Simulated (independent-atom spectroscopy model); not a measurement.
X-ray reflectivity of Ga₂O₃ / SiC

Simulated: specular X-ray reflectivity by Parratt recursion with Névot-Croce roughness and Henke factors; no beam divergence or background; θ is the grazing angle of incidence, not 2θ. Photon energy 17479.3 eV; layers from the top.

```csv
layer,density (g/cm³),thickness (nm),roughness of its top (nm)
Ga₂O₃,5.63,5.99,0.32
SiC,3.21,substrate,0.79
```

(θ (°), log₁₀ R): (0.100, -0.03), (0.150, -0.59), (0.200, -1.10), (0.250, -1.64), (0.300, -2.25), (0.350, -2.86), (0.400, -3.10), (0.450, -3.10), (0.500, -3.18), (0.550, -3.38), (0.600, -3.65), (0.650, -3.95), (0.700, -4.15), (0.750, -4.24), (0.800, -4.31), (0.850, -4.42), (0.900, -4.58), (0.950, -4.75), (1.000, -4.91), (1.050, -5.03), (1.100, -5.14), (1.150, -5.26), (1.200, -5.38), (1.250, -5.51), (1.300, -5.64), (1.350, -5.76), (1.400, -5.88), (1.450, -6.00), (1.500, -6.12), (1.550, -6.25), (1.600, -6.37), (1.650, -6.49), (1.700, -6.61), (1.750, -6.74), (1.800, -6.86), (1.850, -6.99), (1.900, -7.11), (1.950, -7.24), (2.000, -7.37), (2.050, -7.50), (2.100, -7.63), (2.150, -7.76), (2.200, -7.89), (2.250, -8.03), (2.300, -8.16), (2.350, -8.30), (2.400, -8.43), (2.450, -8.57), (2.500, -8.71), (2.550, -8.85)

The reflectivity stays below one half from 0.15° on. Away from its ends the grid shows no minima deeper than 0.02 in log₁₀ R, and log₁₀ R is -8.9 at 2.55°.
